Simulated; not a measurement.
A scan (energy against volume; even scaling of the relaxed cell, symmetry kept) gave these values. Level of theory: PBEsol (plane waves to 420 eV, PAW, scalar-relativistic).

- Bulk modulus at fixed cell shape B₀ (third-order Birch-Murnaghan fit): 113 GPa
- Pressure derivative B₀′ (fit): 4.7
- Equilibrium volume of the fit: 17.24 Å³/atom

Of these crystals, all scanned alike, which one is it?
A) NiSi₃P₄ (space group I-42m)
B) PdCl₂ (space group Pnnm)
C) Ni (hcp, Mg type)
D) ZnSnP₂ (chalcopyrite)

A, NiSi₃P₄ (space group I-42m). The others have, for the bulk modulus at fixed cell shape: Ni 227 GPa, ZnSnP2 73.0 GPa, PdCl2 16.5 GPa

All were relaxed with their symmetry unable to fall. NiSi3P4 is run without spin polarisation. PdCl2 is run without spin polarisation and with no Hubbard U. Relaxed Ni ends ferromagnetic. Relaxed ZnSnP2 has the space group of a phase filed in the COD or a table of measured cells, and wasn't matched to it further. The relaxation of PdCl2 began in P2/m and ended in this group. This is one of several known forms of Ni; the measured ambient cells at hand have space group No. 225. Other magnetic orders were not checked, so this need not be the ground state. (This holds for the magnetic or f-shell members.) With the shape held, the modulus is that of even scaling; a crystal free to change shape is softer.

(A scan under strain: stresses follow from slopes of the energy per volume, elastic moduli from its curvatures.)
